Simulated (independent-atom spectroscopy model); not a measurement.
**Sr₄TlFe₂O₉: X-ray fluorescence**

Material: Sr₄TlFe₂O₉, density 5.933 g/cm³ (from a DFT-relaxed cell). Calculated with the Sherman equation for a thick sample under monochromatic light: primary fluorescence only, ideal detector. Only a fixed set of main lines is modelled (Kα, Kβ; from Sc Lℓ, Lη, Lα, Lβ1-4,6,15, Lγ1-3; from Gd Mα and Mβ, which are rough), and Siegbahn partners within 80 eV are merged at their weighted mean. Lines under 1 keV or 0.3 % are left out.

Conditions: 12 keV photons, incidence 90°, take-off 30° from the surface.

```
energy (keV)  assignment  relative intensity  depth (μm)
       1.806    Sr Lα1,2                0.94        0.68
       1.872      Sr Lβ1                0.49        0.74
       2.270    Tl Mα1,2                0.71        0.46
       2.362       Tl Mβ                0.45        0.51
       6.400    Fe Kα1,2               100.0         3.7
       7.058    Fe Kβ1,3                16.8         4.6
```

The depth is the 1/e sampling depth of each line in this geometry.

No peak is listed for O: its lines are not excited, lie outside the range or fall under the cut.
